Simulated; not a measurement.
Sn:
```xyz
6
Lattice="6.4111 0.0000 0.0000 0.0000 6.4111 0.0000 0.0000 0.0000 33.0000" Properties=species:S:1:pos:R:3 pbc="T T F"
Sn     3.2055     3.2055    18.1747
Sn     3.2055     3.2055    14.8253
Sn     4.9658     1.4453    16.5000
Sn     4.9658     4.9658    16.5000
Sn     1.4453     1.4453    16.5000
Sn     1.4453     4.9658    16.5000
```
The layer is periodic in x and y and isolated along z.

Relaxed with r²SCAN+D4.

Problem. All from the unnamed program at the r²SCAN+D4 level (PAW), unless another level is named. Give the electronic character.

Solution. metallic.

Problem. What about the work function?

Solution. 4.08 eV.

Space group P4/mmm. The layer was typed in or built on a layer type; whether it exists free-standing was not checked. The cell was relaxed with r²SCAN+D4 under the symmetry of its start; whether a distortion lowers the energy is not shown. The pairwise dispersion correction was not fitted to metals. Spin–orbit coupling is left out wherever it is not named.

Potentials: the later of the program's two PAW sets.
